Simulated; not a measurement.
# EuCd₃ (AuCu3-type structure)

Method: PBE, scalar-relativistic; collinear spin; PAW, 420 eV, Γ-centred 8×8×8 mesh, 0.05 eV Gaussian smearing. The datasets are the program's generated set soft_2.

```yaml
crystal:
  lattice:
    - [4.75863, 0.00000, 0.00000]
    - [0.00000, 4.75863, 0.00000]
    - [0.00000, 0.00000, 4.75863]
  atoms:
    - { symbol: Eu, position: [0.00000, 0.00000, 0.00000] }
    - { symbol: Cd, position: [0.00000, 0.50000, 0.50000] }
    - { symbol: Cd, position: [0.50000, 0.50000, 0.00000] }
    - { symbol: Cd, position: [0.50000, 0.00000, 0.50000] }
```

The cell came from substitution into a structure type; no database entry of this phase was matched, which doesn't show that none exists.

Magnetic state: ferromagnetic, site spin moments Eu 6.88; Cd 0.05 μB.

The cell is relaxed to zero pressure at this level.

The cell has space group Pm-3m (read at 0.01 Å). In it the stress is 0.05, 0.05, 0.05, 0.00, 0.00, 0.00 GPa and the largest force component 0.000 eV/Å. Each change below starts from this cell, without further relaxation. Stress is in GPa, positive in compression, in the order xx, yy, zz, yz, xz, xy; energies are counted from the cell above and are free energies with the smearing's entropy, which match forces and stress in a metal.

Q: What happens when atom 4 (Cd) is moved by 0.20 Å along z?

A: The energy changes by 43.2 meV per cell, and the force on it along the shift is -0.436 eV/Å (−F/u = 2.18 eV/Å²). Stress: 0.37, 0.17, 0.28, 0.00, 0.00, 0.00. Spin moments: Eu 6.85 μB.
| atom | Fx (eV/Å) | Fy | Fz |
| --- | --- | --- | --- |
| Eu1 | 0.000 | 0.000 | 0.389 |
| Cd2 | 0.000 | 0.000 | -0.022 |
| Cd3 | 0.000 | 0.000 | 0.069 |
| Cd4 | 0.000 | 0.000 | -0.436 |
In a harmonic crystal the energy would rise by −½F·u = ½ × 2.18 × 0.20² eV = 43.6 meV, which matches.

Q: What happens when atom 1 (Eu) is moved by 0.20 Å along z?

A: The energy changes by 79.4 meV per cell, and the force on it along the shift is -0.798 eV/Å (−F/u = 3.99 eV/Å²). Stress: 0.37, 0.37, 0.35, 0.00, 0.00, 0.00. Spin moments: Eu 6.85 μB.
```
atom  Fx (eV/Å)     Fy      Fz
 Eu1      0.000  0.000  -0.798
 Cd2      0.000  0.000   0.388
 Cd3      0.000  0.000   0.023
 Cd4      0.000  0.000   0.388
```
In a harmonic crystal the energy would rise by −½F·u = ½ × 3.99 × 0.20² eV = 79.8 meV, which matches.

Q: What stress follows from an engineering strain of 3 % in xz, atoms carried along?

A: 0.10, 0.03, 0.10, 0.00, -0.65, 0.00 GPa; the energy changes by 6.5 meV per cell.
The change of the stress over the strain gives a clamped-atom stiffness of about 22 GPa for this component.
In a harmonic crystal the energy would rise by V(½Cε² − σ₀ε), with σ₀ the stress of the unstrained cell, = 6.5 meV, which matches.

Q: What stress follows from an engineering strain of -2 % in xy, atoms carried along?

A: 0.07, 0.07, 0.04, 0.00, 0.00, 0.43 GPa; the energy changes by 2.9 meV per cell.
The change of the stress over the strain gives a clamped-atom stiffness of about 21 GPa for this component.
In a harmonic crystal the energy would rise by V(½Cε² − σ₀ε), with σ₀ the stress of the unstrained cell, = 2.9 meV, which matches.

Without a U the 4f levels of Eu lie too near the Fermi level, so their share of the states there, and what hangs on it, is overstated. Spin–orbit coupling, which matters for such heavy elements, is left out. The run wasn't fully tested for a lower electronic state. Site moments are of spin, integrated over atomic spheres. The moments were started parallel, and the real magnetic order may be another.

Cost: 5 timed runs behind this (inputs of 4 atoms) needed 41 to 68 s of wall time each (median 47 s), on 2 threads of Arm Neoverse V2. Launch command: `dft run input.yaml --threads 2 --pin off --max-ram 2662MiB --backend cpu --events-out ev --progress --plain --runs-dir out`. The hosts were shared, so the times are rough. The program was a development build.
